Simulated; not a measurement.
The relaxed structure here is a generated cell of Al: the first start was made by placing the elements on the sites of a structure type, and the end was not matched to a known phase here, so it may be hypothetical. Known forms of Al include space group No. 225.

One stationary structure of Al. Computed with r2SCAN (plane waves to 500 eV, PAW, scalar-relativistic).

```cif
data_Al2
_chemical_formula_sum 'Al2'
_space_group_name_H-M_alt 'P 1'
_space_group_IT_number 1
_cell_length_a 2.81792
_cell_length_b 2.81792
_cell_length_c 4.65680
_cell_angle_alpha 90.000
_cell_angle_beta 90.000
_cell_angle_gamma 120.000
loop_
_space_group_symop_operation_xyz
  'x, y, z'
loop_
_atom_site_label
_atom_site_type_symbol
_atom_site_fract_x
_atom_site_fract_y
_atom_site_fract_z
_atom_site_occupancy
Al1 Al 0.66667 0.33333 0.75000 1
Al2 Al 0.33333 0.66667 0.25000 1
```

Q: Find the space group and the Wyckoff positions (tolerance 0.01 Å).

A: Space group P6₃/mmc (No. 194); a = b = 2.818 Å, c = 4.657 Å, α = β = 90.00°, γ = 120.00°

```json
[
 {"atom": "Al", "site": "2c", "symmetry": "-6m2", "x": "0.3333", "y": "0.6667", "z": "0.2500"}
]
```

This is the hcp (Mg type).

Q: Give the shortest distances between elements (the closest pairs, up to four, under 3.6 Å).

A: Al–Al 2.82 Å.

* **Volume per atom**: 16.01 Å³
* **Band gap**: zero (metallic)
* **Density of states at the Fermi level**: about 0.44 states/eV/atom (0.05 eV Fermi–Dirac broadening, 19×19×10 k-mesh)

No spin polarisation in the result.

The run could not lose the symmetry of its start: the end is stationary, and may be a saddle point rather than a minimum.
